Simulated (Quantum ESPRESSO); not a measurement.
## K2NaScF6 (Fm-3m) under strain

```xyz
10
Lattice="0.0000 4.3049 4.3049 4.3049 0.0000 4.3049 4.3049 4.3049 0.0000" Properties=species:S:1:pos:R:3 pbc="T T T"
K      2.1524     2.1524     2.1524
K      6.4573     6.4573     6.4573
Na     4.3049     4.3049     4.3049
Sc     0.0000     0.0000     0.0000
F      4.3049     4.3049     2.0304
F      4.3049     4.3049     6.5793
F      2.0304     4.3049     4.3049
F      6.5793     4.3049     4.3049
F      4.3049     2.0304     4.3049
F      4.3049     6.5793     4.3049
```
The cell comes from the Materials Project (a computed structure). It is K2NaScF6 in Fm-3m; whether this form has been observed was not checked. Stability against distortions was not tested. The run has no spin polarisation.

Isotropic strain: all lattice vectors are scaled together, so the volume changes by about three times as much; fractional positions kept.

Method: field gradients by PBE PAW (JTH datasets; density from pw.x of a modified build of Quantum ESPRESSO, gradients reconstructed from it by a script), 30 Ha, k-mesh 5×5×5 through Γ. Values are those of the named site's first atom. Cores are frozen. Against all-electron runs on small test molecules, this scheme's |Vzz| missed by +10 % on K, −11 % on Sc, −6 to +4 % (−29 % in KF) on F. Na had no test against all-electron runs. Static lattice: thermal averaging is not included.

Unchanged cell: Vzz F (a.u.) = 0.207.

Problem. How do these values move along the path (lattice scale factor: 0.98, 1.02)?

Solution. 
```csv
lattice scale factor,Vzz F (a.u.)
0.98,0.141
1,0.207
1.02,0.269
```
